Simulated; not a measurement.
A run. Input:

Input:
```yaml
crystal:
  lattice:
    - [11.4105619363, 0.0, 0.0]
    - [0.0, 3.9595399835, 0.0]
    - [0.0, 0.0, 4.5271234262]
  atoms:
    - { symbol: Sn, position: [0.6225577392, 0.25, 0.3611674792] }
    - { symbol: Sn, position: [0.3774422608, 0.75, 0.6388325208] }
    - { symbol: Sn, position: [0.8774422608, 0.75, 0.8611674792] }
    - { symbol: Sn, position: [0.1225577392, 0.25, 0.1388325208] }
    - { symbol: S, position: [0.3480362295, 0.25, 0.017728276] }
    - { symbol: S, position: [0.6519637705, 0.75, 0.982271724] }
    - { symbol: S, position: [0.1519637705, 0.75, 0.517728276] }
    - { symbol: S, position: [0.8480362295, 0.25, 0.482271724] }
kpoints:
  mp_grid: { grid: [3, 7, 6] }
hamiltonian:
  xc: r2scan
  dispersion: d4
  pseudopotentials: { paw: { folder: ./paw }, kind: paw }
scf:
  occupations: { method: fixed }
checkpoint: { read: static.run }
output: { write_density: true, elf: true, volumetric_format: npy }
basis: { fft_grid_basis: typed }
```

Output (shortened):

```
Pseudopotential: Sn, paw, valence charge 14
Pseudopotential: S, paw, valence charge 6
Functional definition: r2SCAN
Crystal: 8 atoms, lattice volume = 204.538 Å³
Basis set: ecut = 500 eV, 5187 PW (Γ), exchange–correlation on 360×120×144 points (64 copies of the dense FFT grid, shifted against one another)
Bands: 48, of which v1, the nominal top of the filled ones, is band 40 counted from 1 (39 counted from 0)
Symmetry: 8 space group operations
Space group: Pnma (ITA 62), of the structure as read, at distance tolerance 5.9e-5 Å
k-points: 32 of 126
Stability of the state it starts from, as read at its close in the unpolarized treatment …
iter 1 solved again at ethr=9.78e-7 eV; its pass at ethr=3.10e-3 eV (dr2=7.83e-4 eV) is discarded
SCF iter   1: F=—  HF=-27783.055921 eV  |F-HF|=—  |Δ(HF+E_count)|=         —  Δρ=8.31e-7  dr2=1.14e-9  dr2_τ=9.53e-11  ethr=9.78e-7  ⟨swp⟩=4.0  Hψ=10239  notcnv=0  defer=192
preconditioner: auto → Resta (q_TF=auto, 2.333 Å⁻¹)
SCF iter   2: F=—  HF=-27783.055926 eV  |F-HF|=—  |Δ(HF+E_count)|=   4.78e-6  Δρ=5.62e-7  dr2=6.60e-10  dr2_τ=1.15e-10  ethr=1.42e-12  ⟨swp⟩=14.8  Hψ=9269  notcnv=0
SCF iter   3: F=-27783.055926 eV  HF=-27783.055926 eV  |F-HF|=1.78e-10  |Δ(HF+E_count)|=  2.26e-10  Δρ=3.24e-7  dr2=1.95e-10  dr2_τ=1.62e-11  ethr=1.00e-12  ⟨swp⟩=1.0  Hψ=4391  notcnv=0
SCF 1 converged in 3 iterations: F = -27783.055926 eV  dr2 = 1.95e-10
SCF converged after 3 iterations
Free energy (F): -27783.055926 eV
Harris-Foulkes:  -27783.055926 eV  (|F-HF|=1.78e-10)
Internal energy: -27783.055926 eV  (E = F + TS)
E sigma→0 (E₀):  -27783.055926 eV
Fermi energy:    7.367566 eV
--- Per-component energies (eV) ---
  E_band       = -503.363829
  E_kinetic    = 1082.673232
  E_local      = -5196.173518  (includes V_loc(G=0)·N_el)
  E_nonlocal   = 715.990403
  E_hartree    = 2457.950446
  E_xc         = -795.633873
  E_vxc        = -693.437171  (∫ρ·V_xc dr)
  E_paw        = -20042.296156  (= ΣΔE_a)
  E_vpaw       = -1367.073866  (= ΣTr[D̂ρ^β])
  E_aug_tail   = 0.000387  (compensation charges beyond the density's cutoff)
  E_vtau       = 38.755111  (kinetic-family band-sum trace: ∫τ·v_τ [+ j·A + Jᵃ·Aᵃ] dr)
  E_ewald      = -6006.984497
  E_disp       = -1.084567  (pairwise vdW)
  E_core_change = 2.502218  (= ΣΔE_core)
  E_smearing   =  0.000000  (= −TS)
  E_closure    = 0.000000  (closes the sum)
  Σ components = -27783.055926   (vs F -27783.055926, Δ=0.00e0)
  [band-id]    e_kinetic+e_local+e_nonlocal+2·e_hartree+e_vxc+e_vpaw+e_augmentation_tail+e_vtau = -503.364531   (vs E_band -503.363829, Δ=-7.02e-4)
--- Band table (eV; the first three rows and the last of 32) ---
  k-point 0: bands = ["-14.5123", "-14.5002", "-14.4869", "-14.4803", "-14.4753", "-14.4725", "-14.4694", "-14.4664", "-14.4474", "-14.4474", "-14.4361", "-14.4297", "-14.4274", "-14.4252", "-14.4042", "-14.3985", "-14.3972", "-14.3925", "-14.3862", …
  k-point 1: bands = ["-14.5100", "-14.4989", "-14.4880", "-14.4815", "-14.4762", "-14.4724", "-14.4712", "-14.4671", "-14.4449", "-14.4439", "-14.4353", "-14.4295", "-14.4271", "-14.4259", "-14.4036", "-14.3981", "-14.3964", "-14.3933", "-14.3878", …
  k-point 2: bands = ["-14.5043", "-14.4954", "-14.4913", "-14.4851", "-14.4776", "-14.4748", "-14.4723", "-14.4691", "-14.4383", "-14.4370", "-14.4332", "-14.4298", "-14.4276", "-14.4272", "-14.4017", "-14.3968", "-14.3954", "-14.3943", "-14.3913", …
  k-point 31: bands = ["-14.5062", "-14.5062", "-14.5024", "-14.5024", "-14.4659", "-14.4659", "-14.4624", "-14.4624", "-14.4386", "-14.4386", "-14.4351", "-14.4351", "-14.4204", "-14.4204", "-14.4139", "-14.4139", "-14.3845", "-14.3845", "-14.3804", …
```

Cost: roughly 30 core-seconds on shared cores.

The cell was relaxed with r²SCAN+D4 under the symmetry of its start; of distortions, only those at the zone centre were tested. Spin–orbit coupling is left out wherever it is not named.

Potentials: the earlier of the program's two PAW sets.

The program is a plane-wave DFT code.
